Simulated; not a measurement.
Two states of MnCl2

```
CELL_PARAMETERS angstrom
6.11587 0.00000 0.00000
0.00000 6.11587 0.00000
0.00000 0.00000 4.02028
ATOMIC_POSITIONS crystal
Mn 0.00000 0.00000 0.00000
Mn 0.50000 0.50000 0.50000
Cl 0.30400 0.30400 0.00000
Cl 0.69600 0.69600 0.00000
Cl 0.80400 0.19600 0.50000
Cl 0.19600 0.80400 0.50000
```

The numbers come from plane-wave PAW DFT: r2SCAN, with U_eff = 5.61 eV on Mn d (all-electron-ortho-atomic projectors), 500 eV, 4×4×6 Γ-centred k points, fermi-dirac occupations (width 0.0161 eV). Nothing was relaxed.

State A: Mn1 down, Mn2 down (collinear spin). State B: Mn1 up, Mn2 down (collinear spin).

Q: Compare the two self-consistent states.

A: They are level within 1 meV an atom.

```tsv
state	free energy (meV/atom)	largest moment in a small sphere (μB)	net moment (μB/cell)	gap on mesh (eV)	pressure (GPa)	largest force (eV/Å)
A	1.0	4.65	10.00	3.69	-2.6	0.04
B	0.0	4.64	0.00	4.46	-2.7	0.04
```

Origin: a known structure type with other elements, at an estimated volume, so it need not be a known compound.

Cost: of two timed runs behind this (inputs of 6 atoms), the shorter took 53 s of wall time and the longer 74 s, on one thread (processor not recorded). The program was a development build.
